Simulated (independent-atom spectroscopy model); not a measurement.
Calculated for a thin film: kinematic factor at the mean atomic weight, Rutherford cross section in the laboratory frame with L'Ecuyer screening, area = atoms × cross section. Energy loss, isotope splitting and nuclear resonances are left out, resolution is ideal, and atoms about as light as the ion give no peak. Conditions: 1.5 MeV ⁴He ions, scattering angle 170°.

**Question.** Which composition gives this spectrum?

```csv
energy (keV),relative intensity
110,0.24
1316,100.0
1344,69.0
```

In this model the signal per atom, relative to the largest, is 0.00114 for the peak at 110, 0.724 for the peak at 1316, 1.00 for the peak at 1344.

A. Li₂NdSb₂
B. Li₃NdSb₂
C. Li₂NdSb
D. Li₂Nd₃Sb

**Answer.** B. Assignments: 110 Li, 1316 Sb, 1344 Nd. Intensity over signal per atom gives Li 0.24/0.00114 ≈ 210, Sb 100.0/0.724 ≈ 140, Nd 69.0/1.00 ≈ 69, in the ratio 3 : 2 : 1.
